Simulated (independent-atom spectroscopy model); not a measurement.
Angle-resolved photoemission from 2.9 nm Pt on Al₂O₃

Model calculation of the angle-resolved photoelectron peak ratio of a uniform film on a substrate, with effective attenuation lengths from TPP-2M inelastic mean free paths (nominal band gaps) corrected for elastic scattering by the single-scattering albedo, Dirac-Hartree-Slater cross sections, magic-angle geometry in the dipole approximation. Angles are from the surface normal. Film Pt (19.06 g/cm³) on Al₂O₃ (3.95 g/cm³), photon energy 5414.7 eV, peaks Pt 3d5/2 (film) and Al 1s (substrate).

Attenuation lengths: 2.54 nm for the film peak in the film, 2.92 nm for the substrate peak in the film and 6.94 nm in the substrate.

The ratio is R = R∞·[1 − exp(−d/(L_f cos θ))]/exp(−d/(L_s cos θ)), with L_f and L_s the first two lengths and R∞ = 2.963 the ratio of the bulk signals, which holds the third.

```tsv
emission angle (°)	film/substrate ratio
0	5.44
10	5.57
20	5.99
30	6.82
40	8.38
45	9.65
50	11.5
55	14.4
```
